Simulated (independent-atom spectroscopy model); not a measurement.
Calculated for a thin film: kinematic factor at the mean atomic weight, Rutherford cross section in the laboratory frame with L'Ecuyer screening, area = atoms × cross section. Energy loss, isotope splitting and nuclear resonances are left out, resolution is ideal, and atoms about as light as the ion give no peak. Conditions: 0.3 MeV ¹H ions, scattering angle 120°.

Problem. Which composition gives this spectrum?

```
energy (keV)  relative intensity
       289.8               100.0
       291.3                87.2
```

In this model the signal per atom, relative to the largest, is 0.717 for the peak at 289.8, 1.00 for the peak at 291.3.

A. Sr₁₆Rh₃
B. Sr₈Rh₅
C. Sr₁₆Rh₅
D. SrRh₂

Solution. B. Assignments: 289.8 Sr, 291.3 Rh. Intensity over signal per atom gives Sr 100.0/0.717 ≈ 140, Rh 87.2/1.00 ≈ 87, in the ratio 8 : 5.
